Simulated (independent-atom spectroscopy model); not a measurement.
## X-ray reflectivity of Al / MgO

Simulated: specular X-ray reflectivity by Parratt recursion with Névot-Croce roughness and Henke factors; no beam divergence or background; θ is the grazing angle of incidence, not 2θ. Photon energy 8047.8 eV; layers from the top.

```tsv
layer	density (g/cm³)	thickness (nm)	roughness of its top (nm)
Al	2.44	15.1	1
MgO	3.58	substrate	0.16
```

(θ (°), log₁₀ R): (0.100, -0.01), (0.150, -0.01), (0.200, -0.03), (0.250, -0.08), (0.300, -1.25), (0.350, -1.34), (0.400, -1.76), (0.450, -2.56), (0.500, -3.70), (0.550, -2.82), (0.600, -2.68), (0.650, -2.87), (0.700, -3.37), (0.750, -4.78), (0.800, -4.13), (0.850, -3.65), (0.900, -3.62), (0.950, -3.88), (1.000, -4.48), (1.050, -5.41), (1.100, -4.59), (1.150, -4.33), (1.200, -4.38), (1.250, -4.65), (1.300, -5.10), (1.350, -5.25), (1.400, -5.00), (1.450, -4.90), (1.500, -4.98), (1.550, -5.18), (1.600, -5.38), (1.650, -5.41), (1.700, -5.35), (1.750, -5.35), (1.800, -5.42), (1.850, -5.54), (1.900, -5.63), (1.950, -5.66), (2.000, -5.67), (2.050, -5.70)

The reflectivity stays below one half from 0.3° on. Away from its ends the grid shows 5 minima deeper than 0.02 in log₁₀ R, and log₁₀ R is -5.7 at 2.05°.
